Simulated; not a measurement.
Relaxed CoPdO2 (delafossite type, space group R-3m):

```
CELL_PARAMETERS angstrom
      1.40743     0.81258     5.87743
     -1.40743     0.81258     5.87743
      0.00000    -1.62516     5.87743
ATOMIC_POSITIONS crystal
  Pd 0.00000 0.00000 0.00000
  Co 0.50000 0.50000 0.50000
  O  0.11259 0.11259 0.11259
  O  0.88741 0.88741 0.88741
```

In this cell atom 2 (Co, nearest neighbour O at 1.884 Å; its periodic images, 2.8 Å or more away, move with it) is moved by s along Cartesian z, unit vector (0.000, 0.000, 1.000); all other atoms and the cell stay fixed.

Calculation: PBEsol (plane waves to 420 eV, PAW, scalar-relativistic). k mesh 13×13×13 (Γ-centred), Fermi-Dirac smearing 0.05 eV. The energy includes the smearing's −TS. With partly filled bands, energies and forces of such displacements shift with the k mesh and the smearing. CoPdO2 is run without spin polarisation and with no Hubbard U. CoPdO2 was placed on the delafossite prototype; in this space group it isn't among the measured cells at hand, so whether it has been observed is unchecked. CoPdO2 was relaxed with its symmetry unable to fall. The zero of ΔE is the undisplaced structure. The last digit holds for this mesh only.

```
s (Å)   ΔE (meV/cell)
------  -------------
-0.570       withheld
-0.456         2394.7
-0.342         1501.2
-0.228          700.9
-0.114          177.1
0.000             0.0
0.114           177.1
0.228           700.9
0.342          1501.2
0.456          2394.7
0.570        withheld
```

Q: Fit an even polynomial form (powers 2, 4, 6) to the given rows and predict ΔE at s = 0.570.

A: Least squares on the 9 given rows: ΔE = (13790)·s² + (-4614)·s⁴ + (-30460)·s⁶, in meV/cell with s in Å; root-mean-square residual 0.76 meV/cell. At 0.570 the fit gives 2948.6 meV/cell; the calculation gives 3247.4 meV/cell, so the extrapolation is off by -298.8 (-9.2 %). The quadratic term alone would give 4480.4 meV/cell.

(A displaced cell: forces are minus the slopes of the energy, force constants its curvatures, and phonons follow from these.)
